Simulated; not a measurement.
InRu$_{3}$N (anti-perovskite, Pm-3m) at seven volumes, DFT-PBEsol with PAW potentials, scaled uniformly. One row is withheld.

```
V (Å³/atom)  P (GPa)
-----------  -------
11.971         31.62
12.366         19.21
12.760          8.77
13.155          0.00
13.550             ?
13.944        -13.55
14.339        -18.73
```

Problem. Fit the shown pressures and predict the withheld one.

Solution. Third-order Birch–Murnaghan: P = (3/2)B₀(x^(7/2) − x^(5/2))[1 + (3/4)(B′ − 4)(x − 1)] with x = (V₀/V)^(2/3). Least squares on the six rows gives V₀ = 13.155 Å³/atom, B₀ = 267.3 GPa, B′ = 4.79. At V = 13.550, x = 0.9805 and P = -7.37 GPa. The run itself gave -7.37 GPa.

The start of the workflow was typed in or built on a structure type; neither database checked (COD, Materials Project) lists it. Whether it is the stable phase at ambient conditions was not checked. The PBEsol relaxation kept the symmetry of its start; whether a distortion lowers the energy is not shown. The workflow began spin-polarised and lost its moments.

Potentials: the earlier of the program's two PAW sets. The files were generated under PBE; for other functionals the program regenerates the frozen cores, and for LDA and PBEsol the local potential too.
